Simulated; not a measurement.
A starting guess for TaAs:

```
CELL_PARAMETERS angstrom
     -1.72432     1.72432     5.83771
      1.72432    -1.72432     5.83771
      1.72432     1.72432    -5.83771
ATOMIC_POSITIONS crystal
  Ta 0.50000 0.50000 0.00000
  Ta 0.25000 0.75000 0.50000
  As 0.91600 0.91600 0.00000
  As 0.66600 0.16600 0.50000
```

What pressure and largest force component does PBE (plane waves, PAW) find here?

2.5 GPa and 0.27 eV/Å.

Cell and atoms are relaxed under the start's symmetry. What changes?

The volume grows by 1.4 % and the energy changes by -3 meV/atom; space group I4_1md. Structure at the end of this first relaxation, on a coarse k-mesh:
```
CELL_PARAMETERS angstrom
     -1.73069     1.73069     5.87447
      1.73069    -1.73069     5.87447
      1.73069     1.73069    -5.87447
ATOMIC_POSITIONS crystal
  Ta 0.49915 0.49915 0.00000
  Ta 0.24915 0.74915 0.50000
  As 0.91685 0.91685 0.00000
  As 0.66685 0.16685 0.50000
```

Symmetry was held in the PBE relaxation. The run is not spin-polarised. Spin–orbit coupling is left out wherever it is not named.

Potentials: the later of the program's two PAW sets.
